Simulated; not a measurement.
A starting guess for MoP:

```yaml
crystal:
  lattice:
    - [2.98696, 0.00000, 0.00000]
    - [0.00000, 2.98696, 0.00000]
    - [0.00000, 0.00000, 2.98696]
  atoms:
    - { symbol: Mo, position: [0.00000, 0.00000, 0.00000] }
    - { symbol: P, position: [0.50000, 0.50000, 0.50000] }
```

What pressure does the unnamed program at the PBEsol level (PAW) find here?

-3.4 GPa.

Cell and atoms are relaxed under the start's symmetry. What changes?

The volume shrinks by 1.3 % and the energy changes by -2 meV/atom; space group Pm-3m. Structure at the end of this first relaxation, on a coarse k-mesh:
```yaml
crystal:
  lattice:
    - [2.97346, 0.00000, 0.00000]
    - [0.00000, 2.97346, 0.00000]
    - [0.00000, 0.00000, 2.97346]
  atoms:
    - { symbol: Mo, position: [0.00000, 0.00000, 0.00000] }
    - { symbol: P, position: [0.50000, 0.50000, 0.50000] }
```

A made-up cell: these elements were put on the sites of a structure type; neither database checked (COD, Materials Project) lists it. COD files the formula under space group No. 187. Whether it is the stable phase at ambient conditions was not checked. Symmetry was held in the PBEsol relaxation; whether a distortion lowers the energy is not shown. No spin polarisation was allowed.

Potentials: the earlier of the program's two PAW sets. The files were generated under PBE; for other functionals the program regenerates the frozen cores, and for LDA and PBEsol the local potential too.
